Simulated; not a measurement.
Here is the system:

CuC$_{6}$:
```xyz
7
Lattice="0.0000 3.7344 -2.1612 0.0000 3.7344 2.1612 3.9807 0.0000 0.0000" Properties=species:S:1:pos:R:3 pbc="T T T"
C      0.0000     3.7344     2.0258
C      0.0000     2.4700     1.2821
C      0.0000     2.4939    -0.1532
C      0.0000     4.9989     1.2821
C      0.0000     4.9749    -0.1532
C      0.0000     3.7344    -0.8469
Cu     1.9904     3.7344     1.6820
```

This is the PBEsol-relaxed structure.

Problem. All from PBEsol in a plane-wave PAW code, unless another level is named. Estimate the highest zone-centre frequency.

Solution. 1461 cm^-1.

Problem. Predict the bulk modulus (Birch–Murnaghan fit).

Solution. 61.3 GPa.

Space group Amm2. The start of the workflow was typed in or built on a structure type; neither database checked (COD, Materials Project) lists it. Its standing as an ambient phase is unchecked. The PBEsol relaxation kept the symmetry of its start. At this level the phase is dynamically unstable (imaginary phonons). No spin polarisation was allowed. Its formation energy is positive at this level, so the cell may be metastable or incomplete. As this level gives no gap, phonon frequencies hold no LO–TO term and depend on the k-mesh and smearing (Fermi–Dirac, 0.1 eV here).

Potentials: the earlier of the program's two PAW sets. The files were generated under PBE; for other functionals the program regenerates the frozen cores, and for LDA and PBEsol the local potential too.
